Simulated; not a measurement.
**SrZrO3, first-principles data**

SrZrO$_{3}$:
```
CELL_PARAMETERS angstrom
      2.90280     1.67593     4.70903
     -2.90280     1.67593     4.70903
      0.00000    -3.35186     4.70903
ATOMIC_POSITIONS crystal
  Sr 0.26698 0.26698 0.26698
  Sr 0.76698 0.76698 0.76698
  Zr 0.01163 0.01163 0.01163
  Zr 0.51163 0.51163 0.51163
  O  0.75301 0.18927 0.32939
  O  0.32939 0.75301 0.18927
  O  0.18927 0.32939 0.75301
  O  0.82939 0.68927 0.25301
  O  0.25301 0.82939 0.68927
  O  0.68927 0.25301 0.82939
```

Space group R3c (No. 161); conventional cell a = b = 5.8056 Å, c = 14.1271 Å, α = β = 90.00°, γ = 120.00°.

Method: DFT-PBEsol with PAW potentials. Structure relaxed to zero pressure with the same functional. Other levels are named where they apply.

**Cell and energy**

```yaml
volume_per_atom: 13.75 Å³
density: 5.48 g/cm³
Formation energy from the elements (no fitted shifts): -321 kJ/mol of atoms
```

**Electronic structure**

```yaml
band_gap: 3.76 eV (indirect)
valence_band_maximum: off the standard path, at k = (-0.073, 0.427, 0.427) in fractions of the reciprocal vectors
conduction_band_minimum: at Γ
smallest_direct_gap_on_the_standard_path: 3.82 eV
electron_effective_mass: 0.71, 0.86, 0.86 mₑ (principal values)
hole_effective_mass: 2.1, 2.7, 7.8 mₑ (principal values)
HSE06 gap on the PBEsol cell: 5.37 eV
Gap with spin–orbit coupling: 3.75 eV
```

**Dielectric response**

```yaml
Electronic dielectric constant ε∞ (DFPT): 4.70 (xx = yy), 4.55 (zz)
Static dielectric constant ε0 (ions relaxed, cell fixed): 42.3 (xx = yy), 149 (zz)
Born charges (a third of the trace): Sr +2.50, Zr +5.92, O -2.81 e
Largest static χ(2) component: 4.6 pm/V
```

**Phonons**

```yaml
Highest zone-centre frequency (without LO–TO term): 789 cm^-1
zone_centre_stability: no imaginary mode at Γ
dynamical_stability_on_the_path: stable (no imaginary branch)
zero_point_energy: 54.1 meV/atom
Vibrational entropy at 300 K: 24.9 J/(K·mol of atoms)
```

The start of the workflow was typed in or built on a structure type; neither database checked (COD, Materials Project) lists it. COD files the formula under space group No. 62, 63, 221. Whether it is the stable phase at ambient conditions was not checked. The cell was relaxed with PBEsol under the symmetry of its start. The run is not spin-polarised. The references are the lowest solids computed at this level, not always the standard phases (solids in place of the gases). Scalar-relativistic: spin–orbit coupling is off unless named, which matters more the heavier the elements.

Potentials: the earlier of the program's two PAW sets. The files were generated under PBE; for other functionals the program regenerates the frozen cores, and for LDA and PBEsol the local potential too.
